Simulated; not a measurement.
CeO$_{2}$:
Space group Fm-3m (No. 225); a = 5.398 Å, b = 5.398 Å, c = 5.398 Å, α = 90.00°, β = 90.00°, γ = 90.00°

```
atom  site  symmetry       x       y       z
----  ----  --------  ------  ------  ------
Ce      4a      m-3m  0.0000  0.0000  0.0000
O       8c      -43m  0.2500  0.2500  0.2500
```
(The calculation used a cell of 3 atoms; values per cell refer to that cell.)

Relaxed with PBEsol.

Task: Give the optical modes at the zone centre with their infrared activity from DFPT, DFT-PBEsol with PAW potentials.

Result: Transverse frequencies, without the LO–TO term; a row sums one degenerate level.

```tsv
ω (cm⁻¹)	degeneracy	IR ((D/Å)²/amu)	activity	symmetry
277	3	88.35	IR	T1u
434	3	0.00	IR-inactive	T2g
```

Task: How high does the top mode go among those that the LO–TO term moves?

Result: 531 cm⁻¹ for q along x.

The cell was relaxed with PBEsol under the symmetry of its start; phonons on a q-mesh show no instability. The run is not spin-polarised. The 4f shell is in the valence. No Hubbard U is applied. Scalar-relativistic: spin–orbit coupling is off unless named, which matters more the heavier the elements.

Potentials: the later of the program's two PAW sets.
